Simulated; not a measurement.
NbRh: stiffness from a series of strains

```xyz
2
Lattice="2.8420 0.0000 0.0000 0.0000 2.8420 0.0000 0.0000 0.0000 3.8090" Properties=species:S:1:pos:R:3 pbc="T T T"
Nb    0.0000    0.0000    0.0000
Rh    1.4210    1.4210    1.9045
```

Atoms are numbered in the order listed.

The cell is COD entry 2310202, as deposited and not checked against the literature; nothing was relaxed.

Computed with DFT, PBEsol, all-electron LAPW, scalar-relativistic.

Sampling and basis: a Γ-centred 14×14×11 k mesh, Fermi–Dirac smearing of 0.05 eV, basis error target 1 meV/atom, no spin polarisation.

The strain is applied along the Cartesian axes of the cell as listed (the other components stay zero). Fractional coordinates are held (clamped ions).

σ is the change of stress from the unstrained cell, whose pressure is -0.69 GPa (positive in compression); in σ tension is positive, so slopes are stress–strain coefficients at that pressure. In a metal the k mesh adds noise.

Only quantities that a quadratic follows smoothly over the whole series are listed; rougher ones are left out.

| εzz | σzz (GPa) | σxx (GPa) |
| --- | --- | --- |
| -0.0200 | -8.13 | -4.01 |
| 0.0000 | 0.00 | 0.00 |
| 0.0100 | 3.72 | 1.84 |
| 0.0200 | 7.28 | 3.56 |

Question: Fit the series and read off the stiffness at zero strain.

Answer: Least-squares fits y = p0 + p1 x + p2 x² to the rows give σzz (GPa): p1 = 385, p2 = -1000; σxx (GPa): p1 = 189, p2 = -570. So C33 = 385 GPa and C13 = 189 GPa, for these axes.

Question: One run, at εzz = -0.0100, is withheld. Predict its row.

Answer: The fits give -3.97, -1.95; the run gave -3.93, -1.95.

Run times: 5 timed runs behind this (inputs of 2 atoms) needed 36 to 84 s of wall time each (median 37 s), on one thread of Arm Neoverse V1 or Intel Xeon 6975P-C (Granite Rapids). Launch command: `dft run input.yaml --threads 1 --pin off --max-ram 3072MiB --backend cpu --events-out ev --progress --plain --runs-dir out`. The hosts were shared, so the times are rough. The program was a development build.
